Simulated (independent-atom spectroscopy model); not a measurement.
# X-ray reflectivity of Nb / GaAs

Model calculation of the specular X-ray reflectivity by Parratt recursion with Névot-Croce roughness and Henke factors; no beam divergence or background; θ is the grazing angle of incidence, not 2θ. Photon energy 17479.3 eV; layers from the top.

```
layer  density (g/cm³)  thickness (nm)  roughness of its top (nm)
   Nb             8.12            3.15                       0.22
 GaAs             5.32       substrate                       0.76
```

```tsv
θ (°)	log₁₀ R
0.1	-0.02
0.15	-0.31
0.2	-1.05
0.25	-1.47
0.3	-1.81
0.35	-2.12
0.4	-2.42
0.45	-2.72
0.5	-3.01
0.55	-3.27
0.6	-3.48
0.65	-3.65
0.7	-3.77
0.75	-3.87
0.8	-3.96
0.85	-4.07
0.9	-4.17
0.95	-4.29
1	-4.40
1.05	-4.52
1.1	-4.63
1.15	-4.74
1.2	-4.84
1.25	-4.94
1.3	-5.03
1.35	-5.12
1.4	-5.21
1.45	-5.30
1.5	-5.39
1.55	-5.47
1.6	-5.56
1.65	-5.65
1.7	-5.73
1.75	-5.82
1.8	-5.90
1.85	-5.99
1.9	-6.07
1.95	-6.16
2	-6.24
2.05	-6.32
2.1	-6.41
2.15	-6.49
2.2	-6.58
2.25	-6.66
2.3	-6.74
2.35	-6.83
2.4	-6.91
2.45	-7.00
2.5	-7.08
2.55	-7.17
2.6	-7.25
2.65	-7.34
2.7	-7.42
2.75	-7.51
2.8	-7.60
2.85	-7.69
2.9	-7.77
2.95	-7.86
3	-7.95
3.05	-8.04
```

The reflectivity stays below one half from 0.15° on. Away from its ends the grid shows no minima deeper than 0.02 in log₁₀ R, and log₁₀ R is -8.0 at 3.05°.
